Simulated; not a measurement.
**SrIn$_{2}$: what symmetry allows forces and stress to be**

```
CELL_PARAMETERS angstrom
5.12486 0.00000 0.00000
-2.56243 4.43826 0.00000
0.00000 0.00000 8.00121
ATOMIC_POSITIONS crystal
Sr 0.00000 0.00000 0.74100
Sr 0.00000 0.00000 0.26139
In 0.33333 0.66667 0.91762
In 0.66667 0.33333 0.41468
In 0.33333 0.66667 0.58886
In 0.66667 0.33333 0.07646
```

All numbers below come from an electronic-structure code, DFT PBE, scalar-relativistic, plane waves, PAW.

Settings: cutoff 420 eV, Γ-centred mesh 9×9×4 on the computed 6-atom cell, Gaussian smearing of 0.10 eV; no spin polarisation.

This distorted cell has space group P3m1, with 6 operations.

Q: Without a calculation: in which directions can each atom feel a force?

A: A force must be left unchanged by every operation that keeps its atom in place, so it lies in the space that those operations leave fixed. Atoms that the group maps onto each other feel forces of one size.
```csv
atom,site symmetry,operations at the site,equivalent to atom,allowed force (Cartesian)
Sr1,3m.,6,1,"along (0.00, 0.00, 1.00)"
Sr2,3m.,6,2,"along (0.00, 0.00, 1.00)"
In3,3m.,6,3,"along (0.00, 0.00, 1.00)"
In4,3m.,6,4,"along (0.00, 0.00, 1.00)"
In5,3m.,6,5,"along (0.00, 0.00, 1.00)"
In6,3m.,6,6,"along (0.00, 0.00, 1.00)"
```

That leaves 6 independent force components of 18, tied by 1 condition that the forces sum to zero, so 5 remain. A relaxation in this cell that keeps the symmetry moves the atoms in these directions alone.

Q: And the stress tensor?

A: It must be invariant under the point group, which leaves 2 independent components: yz, xz, xy vanish; xx = yy.

Q: Do the computed values obey this?

A: Yes. Forces (eV/Å):
```
Sr1  0.000  0.000  0.369
Sr2  0.000  0.000 -0.423
In3  0.000  0.000  2.924
In4  0.000  0.000  2.597
In5  0.000  0.000 -3.140
In6  0.000  0.000 -2.328
```

Stress (GPa, compression positive, xx yy zz yz xz xy): 1.64 1.64 6.31 0.00 0.00 0.00. The program imposes the same operations on density, forces and stress, so this confirms the analysis and is no independent test of the calculation.

Timing: the PBE single point behind this (6 atoms in its input) took 27 s of wall time on one thread (processor not recorded). The program was a development build.
